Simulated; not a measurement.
Data:

Ba2ZnN2:
```cif
data_Ba4N4Zn2
_chemical_formula_sum 'Ba4 Zn2 N4'
_space_group_name_H-M_alt 'I4/mmm'
_space_group_IT_number 139
_space_group_name_Hall '-I 4 2'
_cell_length_a 4.12432
_cell_length_b 4.12432
_cell_length_c 12.79473
_cell_angle_alpha 90.000
_cell_angle_beta 90.000
_cell_angle_gamma 90.000
loop_
_atom_site_label
_atom_site_type_symbol
_atom_site_symmetry_multiplicity
_atom_site_Wyckoff_symbol
_atom_site_fract_x
_atom_site_fract_y
_atom_site_fract_z
_atom_site_occupancy
Ba1 Ba 4 e 0.00000 0.00000 0.34453 1
Zn1 Zn 2 a 0.00000 0.00000 0.00000 1
N1 N 4 e 0.00000 0.00000 0.14193 1
```
(The calculation used a cell of 5 atoms; values per cell refer to that cell.)

This is the PBEsol-relaxed structure.

Question: All from PBEsol in a plane-wave PAW code, unless another level is named. Predict the electron effective mass with spin–orbit coupling.

Answer: 0.43, 2.2, 2.5 mₑ (principal values).

Question: Next, the band gap?

Answer: 0.42 eV (smallest direct gap 0.43 eV).

Question: Next, the valence-band maximum?

Answer: at Γ.

Question: Next, the weight of the conduction-edge state by species (Voronoi cells)?

Answer: Ba 45 %, N 40 %, Zn 15 %.

The first step of the workflow began from a Materials Project structure, measured or hypothetical; the Crystallography Open Database files this formula in space group No. 139, but the cells were not matched. Its standing as an ambient phase is unchecked. The PBEsol relaxation kept the symmetry of its start; whether a distortion lowers the energy is not shown. Spin–orbit coupling is left out wherever it is not named.

Potentials: the later of the program's two PAW sets.
